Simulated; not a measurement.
TbP:
```xyz
2
Lattice="0.0000 2.8495 2.8495 2.8495 0.0000 2.8495 2.8495 2.8495 0.0000" Properties=species:S:1:pos:R:3 pbc="T T T"
Tb     2.8495     2.8495     2.8495
P      0.0000     0.0000     0.0000
```
The run is spin-polarised.

This is the r²SCAN-relaxed structure.

Problem. All from plane-wave PAW r²SCAN, unless another level is named. Give the Bader charges.

Solution. Tb +1.73, P -1.73 e.

Space group Fm-3m (rock salt). The workflow started from a Materials Project entry (that database holds measured and hypothetical structures alike); the Crystallography Open Database files this formula in space group No. 225, but the cells were not matched. Whether it is the stable phase at ambient conditions was not checked. Symmetry was held in the r²SCAN relaxation; whether a distortion lowers the energy is not shown. Magnetic state: ferromagnetic, chosen from 3 collinear starts compared on coarse meshes (ties went to the first, and starts can fall back to one state), not a proven ground state. The 4f shell is in the valence, and the state reached may lie above the lowest one. Other orbital occupations within this spin state were not tried. No Hubbard U is applied. Spin–orbit coupling is left out wherever it is not named.

Potentials: the later of the program's two PAW sets.
